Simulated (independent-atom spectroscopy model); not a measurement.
Model calculation of the angle-resolved photoelectron peak ratio of a uniform film on a substrate, with effective attenuation lengths from TPP-2M inelastic mean free paths (nominal band gaps) corrected for elastic scattering by the single-scattering albedo, Dirac-Hartree-Slater cross sections, magic-angle geometry in the dipole approximation. Angles are from the surface normal. Film Rh (12.38 g/cm³) on MgO (3.58 g/cm³), photon energy 1486.7 eV, peaks Rh 3d5/2 (film) and Mg 1s (substrate).

Attenuation lengths: 1.20 nm for the film peak in the film, 0.340 nm for the substrate peak in the film and 0.545 nm in the substrate.

Question: The model is R = R∞·[1 − exp(−d/(L_f cos θ))]/exp(−d/(L_s cos θ)), with L_f and L_s the lengths of the film and substrate peaks in the film, and R∞ = 2.142 the ratio of the two bulk signals. How thick is the film?

```
emission angle (°)  film/substrate ratio
                 0                  46.3
                10                  49.4
                20                  60.2
                30                  86.7
                40                   157
                45                   240
```

Answer: d = 1.2 nm. At normal emission 1 − exp(−d/L_f) = 0.632 and exp(−d/L_s) = 0.0292, which gives R ≈ 46.3.
